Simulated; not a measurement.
## Formation energy of CsCl-type PaZn

The computed numbers are results of PBEsol, scalar-relativistic (collinear spin) in a plane-wave PAW code at 420 eV, 10×10×10 k-mesh, Gaussian smearing of 0.05 eV. The datasets are the program's generated set soft_2.

The start was a prototype's sites filled with these elements, not a measured cell.

The structure is cubic, space group Pm-3m (No. 221). Conventional cell: a = 3.451 Å, b = 3.451 Å, c = 3.451 Å, α = 90.00°, β = 90.00°, γ = 90.00°. Around Pa (site symmetry m-3m) lie 8 Zn at 2.99 Å. Around Zn (site symmetry m-3m) lie 8 Pa at 2.99 Å. (Neighbours are counted to 15 % beyond the shortest distance.)

The elements were computed in their standard states with the same datasets, cutoff and functional (metals past bismuth relaxed, though not below 94.5 % of their measured volumes, the rest of the way estimated from pressure and bulk modulus). Total energies depend on the potentials used, so only differences within one code and one set of settings carry meaning.

Energy of the relaxed cell (2 atoms, smearing extrapolated to zero): -16747.403 eV. Elements, in eV/atom: Pa -13466.883, Zn -3280.906.

What is the formation energy?

[-16747.403 − (1 × -13466.883 + 1 × -3280.906)] / 2 = 0.19 eV/atom, or 19 kJ per mole of atoms.

The value is for 0 K, without zero-point energy. A positive value means that this structure is unstable even against the elements at this level.

With 25 valence electrons in the calculation's cell and no magnetic order, the bands, two electrons each, can't all be full or empty: band theory demands a metal. (Only strong correlation, outside this picture, could make a Mott insulator of it.)

No spin–orbit coupling, a notable omission for heavy elements. The run wasn't fully tested for a lower electronic state. The starting moments died out; a magnetic state reached from other starts isn't excluded.

Time and hardware: 5 of the runs behind this (inputs of 2 atoms) took 4.8 to 10 s of wall time each (median 8.5 s), on 4 threads (processor not recorded). The program was a development build.
